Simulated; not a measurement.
A starting guess for CuI:

```xyz
2
Lattice="3.7748 0.0000 0.0000 -1.8874 3.2691 0.0000 0.0000 0.0000 3.6840" Properties=species:S:1:pos:R:3 pbc="T T T"
Cu     0.0000     0.0000     0.0000
I      1.8874     1.0897     1.8420
```

What pressure does the unnamed program at the r²SCAN level (PAW) find here?

4.3 GPa.

Cell and atoms are relaxed under the start's symmetry. What changes?

The volume grows by 9.1 % and the energy changes by -31 meV/atom; space group P-6m2. Structure at the end of this first relaxation, on a coarse k-mesh:
```xyz
2
Lattice="3.9349 0.0000 0.0000 -1.9675 3.4078 0.0000 0.0000 0.0000 3.6974" Properties=species:S:1:pos:R:3 pbc="T T T"
Cu     0.0000     0.0000     0.0000
I      1.9675     1.1359     1.8487
```

A made-up cell: these elements were put on the sites of a structure type; neither database checked (COD, Materials Project) lists it. It is not the phase usual at ambient conditions (space group No. 216). The r²SCAN relaxation kept the symmetry of its start; its stability against distortions is not shown here. The run is not spin-polarised. Scalar-relativistic: spin–orbit coupling is off unless named, which matters more the heavier the elements.

Potentials: the later of the program's two PAW sets.
